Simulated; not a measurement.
Q: Monolayer As (P-42_1m in the vacuum cell, 6 atoms; pentagonal network: two As with 4 neighbours, four As with 3) is relaxed with DFT-r²SCAN+D4 with PAW potentials. What in-plane lattice and thickness result?

A: a = 5.644 Å; 2.65 Å between the outermost nuclei.

Electronic character: metallic. Work function: 4.21 eV.

The layer was typed in or built on a layer type; whether it exists free-standing was not checked. The r²SCAN+D4 relaxation kept the symmetry of its start; its stability against distortions is not shown here.

Potentials: the later of the program's two PAW sets.
